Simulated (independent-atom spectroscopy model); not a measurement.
Simulated: angle-resolved photoelectron peak ratio of a uniform film on a substrate, with effective attenuation lengths from TPP-2M inelastic mean free paths (nominal band gaps) corrected for elastic scattering by the single-scattering albedo, Dirac-Hartree-Slater cross sections, magic-angle geometry in the dipole approximation. Angles are from the surface normal. Film Cr (7.03 g/cm³) on Si (2.33 g/cm³), photon energy 1486.7 eV, peaks Cr 2p3/2 (film) and Si 2s (substrate).

Attenuation lengths: 1.28 nm for the film peak in the film, 1.78 nm for the substrate peak in the film and 2.75 nm in the substrate.

Q: The model is R = R∞·[1 − exp(−d/(L_f cos θ))]/exp(−d/(L_s cos θ)), with L_f and L_s the lengths of the film and substrate peaks in the film, and R∞ = 6.031 the ratio of the two bulk signals. How thick is the film?

| emission angle (°) | film/substrate ratio |
| --- | --- |
| 0 | 2.47 |
| 10 | 2.51 |
| 20 | 2.64 |
| 30 | 2.89 |
| 40 | 3.32 |
| 45 | 3.63 |
| 50 | 4.05 |
| 55 | 4.63 |

A: d = 0.48 nm. At normal emission 1 − exp(−d/L_f) = 0.313 and exp(−d/L_s) = 0.764, which gives R ≈ 2.47.
